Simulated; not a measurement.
How far is this MgCd3Se4 from the hull?

Level of theory: DFT PBE, scalar-relativistic, plane waves, PAW. All cells share a 420 eV cutoff and Γ-centred k meshes spaced at most about 0.3 Å⁻¹ (about 0.25 or finer for metals, 2π included). No spin polarisation.

The zero of energy is the elements' standard structures at the same level; no fitted shifts are applied.

All energies are static (0 K, no zero-point motion). The reference form of Se is held partly by dispersion forces, which this level lacks.

The competitors are the elements and 15 reference phases of this chemical system (from databases or known types, among them CdSe, CdSe2, Mg15Cd, Mg2Cd, Mg3Cd, Mg5Cd, Mg5Se, Mg7Cd), relaxed at the same level; other known phases may be missing.

The candidate was reached from: Mg and Cd ordered on rock salt sites.

```
Mg Cd Se
1.0
     5.69250    0.00000    0.00000
     0.00000    5.69250    0.00000
     0.00000    0.00000    5.69250
Mg Cd Se
1 3 4
Direct
  0.00000 0.00000 0.00000
  0.50000 0.00000 0.50000
  0.50000 0.50000 0.00000
  0.00000 0.50000 0.50000
  0.00000 0.50000 0.00000
  0.50000 0.50000 0.50000
  0.00000 0.00000 0.50000
  0.50000 0.00000 0.00000
```

**Question.** Is it stable, and against what?

**Answer.** Not stable. Its formation energy is -0.661 eV/atom. The lowest competing mixture at this composition is this:

| phase | space group | source | share of atoms | ΔE_f (eV/atom) |
| --- | --- | --- | --- | --- |
| CdSe | F-43m (No. 216) | Materials Project | 0.7500 | -0.633 |
| MgSe | P6_3mc (No. 186) | Materials Project | 0.2500 | -1.261 |

The mixture lies at -0.790 eV/atom, and the candidate lies 129 meV/atom above it. The candidate matches no cell in the subsets of the Crystallography Open Database and the Materials Project at hand. It is metastable at best. Whether it is a true minimum wasn't tested by phonons.
